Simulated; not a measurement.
An input:

Input:
```yaml
crystal:
  lattice:
    - [3.7317441883, 0.0, 0.0]
    - [0.0, 3.7317441883, 0.0]
    - [0.0, 0.0, 10.2001207898]
  atoms:
    - { symbol: Hf, position: [0.0, 0.5, 0.791721644] }
    - { symbol: Hf, position: [0.5, 0.0, 0.208278356] }
    - { symbol: Ge, position: [0.0, 0.0, 0.0] }
    - { symbol: Ge, position: [0.5, 0.5, 0.0] }
    - { symbol: Te, position: [0.5, 0.0, 0.6605473751] }
    - { symbol: Te, position: [0.0, 0.5, 0.3394526249] }
kpoints:
  mp_grid: { grid: [11, 11, 4] }
  band_path:
    path:
      - [[0.0, 0.0, 0.0], [0.0, 0.5, 0.0], [0.5, 0.5, 0.0], [0.0, 0.0, 0.0], [0.0, 0.0, 0.5], [0.0, 0.5, 0.5], [0.5, 0.5, 0.5], [0.0, 0.0, 0.5]]  # Γ-X-M-Γ-Z-R-A-Z
      - [[0.0, 0.5, 0.0], [0.0, 0.5, 0.5]]  # X-R
      - [[0.5, 0.5, 0.0], [0.5, 0.5, 0.5]]  # M-A
    npoints: 12
hamiltonian:
  xc: r2scan
  pseudopotentials: { kind: paw }
scf:
  n_extra_bands: 12
  convergence: { dr2_threshold: 0.0000000001 }
  occupations: { method: gaussian, width: 0.05 }
checkpoint: { write: metal.run }
output:
  forces: true
  stress: true
  eigenvalues: true
  cutoff_correction: 700 eV
  dos:
    e_range: [-15.0, 12.0]
    de: 0.05
    nscf_kmesh: { grid: [17, 17, 6] }
    projected: { site_lists: { cell: [Ge, Hf, Te] } }
```

**Question.** How many symmetry operations and irreducible k-points will the run report?

**Answer.** 16 operations, 63 of 484 k-points.

**Question.** With a cutoff of 500 eV, how many plane waves at Γ?

**Answer.** 3621.

It took very roughly 4 core-minutes on shared server cores.

Space group P4/nmm. The first step of the workflow began from a Materials Project structure, measured or hypothetical; the Crystallography Open Database files this formula in space group No. 129, but the cells were not matched. Whether it is the stable phase at ambient conditions was not checked. Symmetry was held in the r²SCAN relaxation; its stability against distortions is not shown here. No spin polarisation was allowed. A crystal of weakly bound layers computed without a dispersion correction: the cell and the soft elastic constants depend strongly on that. Scalar-relativistic: spin–orbit coupling is off unless named, which matters more the heavier the elements.

Potentials: the later of the program's two PAW sets.

The program is a plane-wave DFT code.
